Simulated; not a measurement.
**Computed properties of V2CdO6**

V$_{2}$CdO$_{6}$:
```
CELL_PARAMETERS angstrom
      5.03833     1.78600     0.00000
     -5.03833     1.78600     0.00000
     -1.42571     0.00000     6.96052
ATOMIC_POSITIONS crystal
  V  0.24172 0.75828 0.17682
  V  0.75828 0.24172 0.82318
  Cd 0.00000 0.00000 0.50000
  O  0.09710 0.90290 0.24640
  O  0.90290 0.09710 0.75360
  O  0.24120 0.75880 0.89546
  O  0.75880 0.24120 0.10454
  O  0.36841 0.63159 0.37180
  O  0.63159 0.36841 0.62820
```

Space group C2/m (No. 12); conventional cell a = 10.077 Å, b = 3.572 Å, c = 7.105 Å, α = γ = 90.00°, β = 101.58°.

Method: PBEsol in a plane-wave PAW code. Geometry: relaxed at this level of theory. Other levels are named where they apply.

Cell and energy:

```json
{
  "volume_per_atom": "13.92 Å³",
  "density": "4.11 g/cm³",
  "Formation energy from the elements (no fitted shifts)": "-2.09 eV/atom"
}
```

Electronic structure:

```json
{
 "band_gap": "2.54 eV (direct)",
 "valence_band_maximum": "at V2 (k = 0.000, 0.500, 0.000 in fractions of the reciprocal vectors)",
 "conduction_band_minimum": "at V2 (k = 0.000, 0.500, 0.000 in fractions of the reciprocal vectors) (2 equivalent valleys)",
 "electron_effective_mass": "1.8, 4.8, 13 mₑ (principal values)",
 "Electron effective mass with spin–orbit coupling": "1.8, 4.8, 13 mₑ (principal values)",
 "hole_effective_mass": "1.3, 3.1, 8.4 mₑ (principal values)",
 "Hole effective mass with spin–orbit coupling": "1.3, 3.2, 8.4 mₑ (principal values)",
 "HSE06 gap on the PBEsol cell": "4.10 eV",
 "Gap with spin–orbit coupling": "2.53 eV"
}
```

Dielectric response:

```json
{
 "Electronic dielectric constant ε∞ (DFPT)": "4.20 (xx), 5.18 (yy), 4.55 (zz)",
 "Born charges (a third of the trace)": "V +4.45, Cd +2.89, O -2.45 to -1.51 e"
}
```

Charges:

```json
{
  "bader_charges": "V +2.19, Cd +1.38, O -1.08 to -0.85 e"
}
```

The first step of the workflow began from a Materials Project structure, measured or hypothetical; the Crystallography Open Database files this formula in space group No. 12, but the cells were not matched. Whether it is the stable phase at ambient conditions was not checked. The PBEsol relaxation kept the symmetry of its start; its stability against distortions is not shown here. No spin polarisation was allowed. No Hubbard U is applied. The references are the lowest solids computed at this level, not always the standard phases (solids in place of the gases). Spin–orbit coupling is left out wherever it is not named.

Potentials: the later of the program's two PAW sets.
